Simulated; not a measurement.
**A decomposition energy, worked out: ScSiS3**

Theory: DFT PBE, scalar-relativistic, plane waves, PAW. Settings: cutoff 420 eV, Γ-centred meshes spaced at most about 0.3 Å⁻¹, and about 0.25 Å⁻¹ or finer for metals (2π included), Gaussian smearing. No spin polarisation.

Formation energies are uncorrected and refer to the elements' standard structures at the same level.

Temperature and zero-point effects are left out. Weakly bound directions are ill-defined at this level, which has no dispersion term (SiS2 Ibam). In ScSiS3 P4mm an odd number of electrons in the primitive cell allows no gap without spin; a larger cell or a magnetic state could open one. A magnetic state wasn't ruled out in cells without spin, among them ScSiS3 P4mm. The reference form of S is held partly by dispersion forces, which this level lacks.

A trial structure of ScSiS3 (reached from: RbSeBr3 type (P4mm); relaxed: space group P4mm (No. 99), a = 4.349 Å, c = 5.615 Å) has a formation energy of -0.873 eV/atom. At its composition the lowest mixture among the elements and 7 reference phases computed alike (others may be missing) consists of these:

```
       phase             source  ΔE_f (eV/atom)
  Si (solid)            element          -0.001
Sc2S3 (Fddd)  Materials Project          -1.936
 SiS2 (Ibam)  Materials Project          -0.683
```

The lowest database cell of Si (-0.001) lies slightly below the reference, hence the non-zero entry.

Question: Write the balanced decomposition and find its energy per atom, per formula unit and per mole of formula units.

Answer: Balancing Sc, Si and S gives 4 ScSiS3 → Si + 2 Sc2S3 + 3 SiS2. The left side holds 20 atoms, and the products take 1/20 (Si), 10/20 (Sc2S3) and 9/20 (SiS2) of them. The mixture therefore lies at 1/20 × (-0.001) + 10/20 × (-1.936) + 9/20 × (-0.683) = -1.275 eV/atom. The reaction energy is -1.275 − (-0.873) = -0.402 eV/atom. Times 5 atoms that is -2.010 eV per ScSiS3, and times 96.485 it is -194 kJ per mole of ScSiS3. Decomposition is downhill, so the trial structure is unstable against this mixture.
